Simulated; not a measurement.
Input file for the unnamed code:

Unnamed-code input:
```yaml
crystal:
  lattice:
    - [4.1493992478, 0.0, 0.0]
    - [0.0, 4.1493992478, 0.0]
    - [0.0, 0.0, 3.2074903529]
  atoms:
    - { symbol: Ca, position: [0.5, 0.0, 0.2853230398] }
    - { symbol: Ca, position: [0.0, 0.5, 0.7146769602] }
    - { symbol: O, position: [0.0, 0.0, 0.0] }
    - { symbol: O, position: [0.5, 0.5, 0.0] }
kpoints:
  mp_grid: { grid: [5, 5, 6] }
hamiltonian:
  xc: hse06
  pseudopotentials: { paw: { folder: ./paw }, kind: paw }
scf:
  n_extra_bands: 6
  occupations: { method: fixed }
output:
  eigenvalues: true
  eigenstates:
    e_range: [-9.0, 12.9]
    kpoints:
      - [0.203125, 0.203125, 0.0]  # VBM
      - [0.0, 0.0, 0.0]  # CBM
      - [0.0, 0.0, 0.0]  # GAMMA
      - [0.0, 0.0, 0.5]  # Z
      - [0.5, 0.5, 0.0]  # M
      - [0.5, 0.5, 0.5]  # A
      - [0.0, 0.5, 0.5]  # R
      - [0.0, 0.5, 0.0]  # X
```

Output (shortened):

```
Pseudopotentials: kind: paw
Pseudopotential: Ca, paw, valence charge 10
Pseudopotential: O, paw, valence charge 6
Functional definition: HSE06
davidson cushion auto → on  (no smearing: the cushion is to keep the highest requested band from converging to the state above it …
Crystal: 4 atoms, lattice volume = 55.225 Å³
Basis set: ecut = 420 eV, 1091 PW (Γ)
Bands: 22, of which v1, the nominal top of the filled ones, is band 16 counted from 1 (15 counted from 0)
Symmetry: 16 space group operations
Space group: P4/nmm (ITA 129), of the structure as read, at distance tolerance 3.8e-5 Å
k-points: 24 of 150
PAW frozen core: Ca, regenerated for the run's functional, and the local potential with it
PAW frozen core: O, regenerated for the run's functional, and the local potential with it
Initial density: superposition of atomic densities (chi_scale 0.1, normalization cell, long waves kept (reshape's long-wave potential 0.00 eV rms))
Initial wavefunctions: pseudopotential atomic-orbital guess
Eigensolver: davidson
Functional: x = pbe(κ = 0.804, μ = 0.2195149727645171), c = pbe(β = 0.06672455060314922), warm-up for x = pbe(κ = 0.804, μ = 0.2195149727645171) + 0.25 (exact …
SCF iter   1: F=—  HF=-4775.144579 eV  |F-HF|=—  |Δ(HF+E_count)|=         —  Δρ=1.01e-1  dr2=5.28e0  ethr=1.00e-1  ⟨swp⟩=6.9  Hψ=2119  notcnv=0
preconditioner: auto → none
SCF iter   2: F=—  HF=-4774.870239 eV  |F-HF|=—  |Δ(HF+E_count)|=   2.74e-1  Δρ=9.01e-2  dr2=4.44e0  ethr=1.65e-2  ⟨swp⟩=4.5  Hψ=1683  notcnv=0  defer=1
iter 3 solved again at ethr=4.40e-4 eV; its pass at ethr=1.39e-2 eV (dr2=1.41e-1 eV) is discarded
SCF iter   3: F=—  HF=-4773.901879 eV  |F-HF|=—  |Δ(HF+E_count)|=   9.68e-1  Δρ=1.76e-2  dr2=1.36e-1  ethr=4.40e-4  ⟨swp⟩=4.3  Hψ=2780  notcnv=0  defer=1
SCF iter   4: F=—  HF=-4773.950876 eV  |F-HF|=—  |Δ(HF+E_count)|=   4.90e-2  Δρ=5.68e-3  dr2=9.03e-3  ethr=4.25e-4  ⟨swp⟩=2.6  Hψ=1195  notcnv=0  defer=1
SCF iter   5: F=-4773.959076 eV  HF=-4773.959451 eV  |F-HF|=3.76e-4  |Δ(HF+E_count)|=   8.58e-3  Δρ=1.14e-3  dr2=6.48e-4  ethr=2.82e-5  ⟨swp⟩=3.7  Hψ=1601  notcnv=0  defer=6
SCF 1 stopped early in 5 iterations: F = -4773.959076 eV  dr2 = 6.48e-4
Crystal: 4 atoms, lattice volume = 55.225 Å³
Initial density: handed on by an earlier stage of this run
Initial wavefunctions: those handed on with the density
Functional: x = pbe(κ = 0.804, μ = 0.2195149727645171) + 0.25 (exact − pbe) at short range (hse, ω = 0.20786987370883472 Å⁻¹), c = pbe(β = 0.06672455060314922); HSE06 as pw.x's `hse` composes it (authors' and Libxc's form: `xc: wpbeh`)
Exchange kernel: α = 0.2500, screened, ω = 0.2079 Å⁻¹, Wigner–Seitz truncation, v(0) = 1045.4274 eV·Å³, q-mesh 5×5×6, nearest image of the exchange supercell L …
Frozen-core exchange: fock
SCF iter   1: F=—  HF=-4775.038607 eV  |F-HF|=—  |Δ(HF+E_count)|=         —  Δρ=1.12e-2  dr2=1.22e-1  ethr=2.02e-5  ⟨swp⟩=7.0  Hψ=2612  notcnv=0
preconditioner: auto → none
SCF iter   2: F=—  HF=-4775.002519 eV  |F-HF|=—  |Δ(HF+E_count)|=   3.61e-2  Δρ=3.56e-3  dr2=1.10e-2  ethr=2.02e-5  ⟨swp⟩=4.7  Hψ=1921  notcnv=0
SCF iter   3: F=—  HF=-4775.014599 eV  |F-HF|=—  |Δ(HF+E_count)|=   1.21e-2  Δρ=1.03e-3  dr2=6.52e-4  ethr=2.02e-5  ⟨swp⟩=3.6  Hψ=1693  notcnv=0
SCF iter   4: F=—  HF=-4775.014479 eV  |F-HF|=—  |Δ(HF+E_count)|=   1.20e-4  Δρ=5.49e-4  dr2=2.70e-4  ethr=1.45e-6  ⟨swp⟩=3.4  Hψ=1341  notcnv=0
SCF iter   5: F=—  HF=-4775.014769 eV  |F-HF|=—  |Δ(HF+E_count)|=   2.90e-4  Δρ=6.31e-4  dr2=1.69e-4  ethr=6.98e-7  ⟨swp⟩=4.2  Hψ=1580  notcnv=0
SCF iter   6: F=-4775.014715 eV  HF=-4775.014726 eV  |F-HF|=1.11e-5  |Δ(HF+E_count)|=   4.28e-5  Δρ=1.47e-4  dr2=1.62e-5  ethr=5.16e-7  ⟨swp⟩=2.9  Hψ=1248  notcnv=0
SCF 2 stopped early in 6 iterations: F = -4775.014715 eV  dr2 = 1.62e-5
hybrid outer 1: dexx = +1.728e-2 eV, tail = 5.07e-5 eV
Crystal: 4 atoms, lattice volume = 55.225 Å³
Exchange kernel: α = 0.2500, screened, ω = 0.2079 Å⁻¹, Wigner–Seitz truncation, v(0) = 1045.4274 eV·Å³, q-mesh 5×5×6, nearest image of the exchange supercell L …
Frozen-core exchange: fock
SCF iter   1: F=—  HF=-4775.014677 eV  |F-HF|=—  |Δ(HF+E_count)|=         —  Δρ=5.81e-5  dr2=1.51e-6  ethr=7.92e-7  ⟨swp⟩=3.2  Hψ=1318  notcnv=0
preconditioner: auto → none
SCF iter   2: F=—  HF=-4775.014677 eV  |F-HF|=—  |Δ(HF+E_count)|=   2.99e-7  Δρ=2.17e-5  dr2=2.76e-7  ethr=3.97e-9  ⟨swp⟩=4.6  Hψ=1960  notcnv=0
SCF iter   3: F=—  HF=-4775.014678 eV  |F-HF|=—  |Δ(HF+E_count)|=   1.46e-6  Δρ=3.28e-5  dr2=6.42e-7  ethr=4.34e-10  ⟨swp⟩=5.0  Hψ=2023  notcnv=0
SCF iter   4: F=-4775.014678 eV  HF=-4775.014678 eV  |F-HF|=3.42e-8  |Δ(HF+E_count)|=   1.74e-7  Δρ=7.14e-6  dr2=4.15e-8  ethr=4.34e-10  ⟨swp⟩=4.0  Hψ=1657  notcnv=0
SCF 3 converged in 4 iterations: F = -4775.014678 eV  dr2 = 4.15e-8
hybrid outer 2: dexx = +1.599e-6 eV, tail = 9.49e-8 eV, Δε = 3.37e-3 eV (about 1.60e-4 eV left of the loop's levels)
NSCF: frozen V_eff on 8 k-points
hybrid SCF converged: 2 outer / 10 inner (+5 warm-up), last move |dexx| = 1.60e-6 eV, tail = 9.49e-8 eV
Stability not checked (fock_operator)
Free energy (F): -4775.014678 eV
Frozen-core exchange: fock
Harris-Foulkes:  -4775.014678 eV  (|F-HF|=3.42e-8)
Internal energy: -4775.014678 eV  (E = F + TS)
E sigma→0 (E₀):  -4775.014678 eV
Fermi energy:    7.311337 eV
--- Per-component energies (eV) ---
  E_band       = -261.532160
  E_kinetic    = 854.920857
  E_local      = -1804.255141  (includes V_loc(G=0)·N_el)
  E_nonlocal   = 281.670312
  E_hartree    = 604.072134
  E_xc         = -323.519494
  E_vxc        = -402.665635  (∫ρ·V_xc dr)
  E_exx        = -96.604543  (= α·E_x^exact, valence–valence)
  E_paw        = -2040.908178  (= ΣΔE_a)
  E_vpaw       = -206.137552  (= ΣTr[D̂ρ^β])
  E_aug_tail   = 0.001501  (compensation charges beyond the density's cutoff)
  E_ewald      = -2250.034356
  E_core_change = -0.357770  (= ΣΔE_core)
  E_smearing   =  0.000000  (= −TS)
  E_closure    = 0.000000  (closes the sum)
  Σ components = -4775.014678   (vs F -4775.014678, Δ=9.09e-13)
  [band-id]    e_kinetic+e_local+e_nonlocal+2·e_hartree+e_vxc+2·e_exx+e_vpaw+e_augmentation_tail = -261.530476   (vs E_band -261.532160, Δ=1.68e-3)
--- Band table (eV; the first three rows and the last of 24) ---
  k-point 0: bands = ["-33.6433", "-33.4713", "-13.4409", "-13.4409", "-13.3456", "-12.9278", "-12.9025", "-12.9025", "-9.9124", "-9.6914", "5.4003", "5.4003", "5.8631", "6.8966", "7.1226", "7.1226", "12.1165", "13.5661", "13.9659", "15.2564", "15.7195", "16.2666"]
  k-point 1: bands = ["-33.6179", "-33.4674", "-13.5188", "-13.3878", "-13.3878", "-13.0882", "-12.9174", "-12.9174", "-9.7387", "-9.6322", "5.2794", "5.2794", "5.3224", "6.3115", "7.0470", "7.0470", "13.0324", "13.8542", "14.5725", "16.0058", "16.0058", "16.0122"]
  k-point 2: bands = ["-33.5594", "-33.4668", "-13.8489", "-13.3741", "-13.2569", "-13.2569", "-12.9716", "-12.9716", "-9.5100", "-9.4256", "4.3943", "5.0397", "5.0397", "5.3286", "6.8909", "6.8909", "14.6642", "15.3093", "15.5953", "15.5953", "16.2387", "17.4124"]
  k-point 23: bands = ["-33.4906", "-33.4870", "-13.8334", "-13.6020", "-13.5961", "-13.3675", "-13.2295", "-13.1813", "-8.8328", "-8.8261", "4.8349", "5.1509", "5.2978", "5.4033", "6.5735", "6.9028", "14.0883", "14.3869", "14.8296", "15.0647", "15.9188", "16.1828"]
  band table: 22 of 22 bands, residual norms ≤ 1.0e-3 eV
```

Cost: around 90 core-seconds (rough) on shared cores.

The points marked VBM and CBM come from a semilocal run.

The start of the workflow was typed in or built on a structure type; neither database checked (COD, Materials Project) lists it. It is not the phase usual at ambient conditions (space group No. 225). Symmetry was held in the PBEsol relaxation. At this level the phase is dynamically unstable (imaginary phonons). The volume moved by -18 % from the start of the relaxation.

Potentials: the earlier of the program's two PAW sets. The files were generated under PBE; for other functionals the program regenerates the frozen cores, and for LDA and PBEsol the local potential too.

The unnamed code is a plane-wave DFT program.
